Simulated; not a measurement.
# How far is this YTl from the hull?

Theory: DFT PBE, scalar-relativistic, plane waves, PAW. All cells share a 420 eV cutoff and Γ-centred k meshes spaced at most about 0.3 Å⁻¹ (about 0.25 or finer for metals, 2π included). No spin polarisation.

Formation energies are uncorrected and refer to the elements' standard structures at the same level.

All energies are static (0 K, no zero-point motion). These runs have no spin–orbit coupling, which can matter for Tl.

The competitors are the elements and 4 reference phases of this chemical system (from databases or known types: Y3Tl5, Y5Tl3, YTl, YTl3), relaxed at the same level; other known phases may be missing.

The candidate was reached from: close-packed layers stacked ABAB.

```yaml
crystal:
  lattice:
    - [3.61473, 0.00000, 0.00000]
    - [-1.80736, 3.13045, 0.00000]
    - [0.00000, 0.00000, 10.65891]
  atoms:
    - { symbol: Y, position: [0.66667, 0.33333, 0.86664] }
    - { symbol: Y, position: [0.33333, 0.66667, 0.13336] }
    - { symbol: Tl, position: [0.33333, 0.66667, 0.61970] }
    - { symbol: Tl, position: [0.66667, 0.33333, 0.38030] }
```

Task: Where does it stand against these competitors?

Result: Not the lowest form: another structure of the same formula lies lower. Its formation energy is -0.104 eV/atom. The lowest competing phase at this composition is this:

```tsv
phase	space group	source	share of atoms	ΔE_f (eV/atom)
YTl	Pm-3m (No. 221)	COD	1.0000	-0.379
```

The candidate lies 0.28 eV/atom above this phase (0.27 eV/atom from unrounded values). The candidate matches no cell in the subsets of the Crystallography Open Database and the Materials Project at hand. The margin is far too high for a likely synthesis.
